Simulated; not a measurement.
CaS:
```yaml
crystal:
  lattice:
    - [0.00000, 2.84789, 2.84789]
    - [2.84789, 0.00000, 2.84789]
    - [2.84789, 2.84789, 0.00000]
  atoms:
    - { symbol: Ca, position: [0.00000, 0.00000, 0.00000] }
    - { symbol: S, position: [0.50000, 0.50000, 0.50000] }
```

Relaxed with r²SCAN.

Problem. Give the optical modes at the zone centre with their infrared and Raman activity from DFPT, r²SCAN in a plane-wave PAW code.

Solution. Transverse frequencies, without the LO–TO term; a row sums one degenerate level.

```tsv
ω (cm⁻¹)	degeneracy	IR ((D/Å)²/amu)	Raman (Å⁴/amu)	activity	symmetry
229	3	21.05	0	IR	T1u
```

Problem. How high does the top mode go among those that the LO–TO term moves?

Solution. 351 cm⁻¹ for q along x.

Space group Fm-3m (rock salt). Symmetry was held in the r²SCAN relaxation; phonons on a q-mesh show no instability.

Potentials: the later of the program's two PAW sets.
